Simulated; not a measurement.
Input:

TaRu:
Space group P4/mmm (No. 123); a = b = 3.056 Å, c = 3.424 Å, α = β = γ = 90.00°

```json
[
 {"atom": "Ru", "site": "1a", "symmetry": "4/mmm", "x": "0.0000", "y": "0.0000", "z": "0.0000"},
 {"atom": "Ta", "site": "1d", "symmetry": "4/mmm", "x": "0.5000", "y": "0.5000", "z": "0.5000"}
]
```

This is the PBE-relaxed structure.

All from PBE in a plane-wave PAW code, unless another level is named. Give the formation energy from the elements (no fitted shifts).

-0.31 eV/atom.

Give the density of states at the Fermi level.

1.0 states/eV per atom (mean over ±0.08 eV).

The workflow started from an entry of the Crystallography Open Database (COD), which files this formula under 2 space groups. Its standing as an ambient phase is unchecked. The cell was relaxed with PBE under the symmetry of its start; whether a distortion lowers the energy is not shown. The run is not spin-polarised. Axis ratios of metals converge slowly with the k-mesh, so a and c are less sure than the volume. The references are the lowest solids computed at this level, not always the standard phases. Scalar-relativistic: spin–orbit coupling is off unless named, which matters more the heavier the elements.

Potentials: the later of the program's two PAW sets.
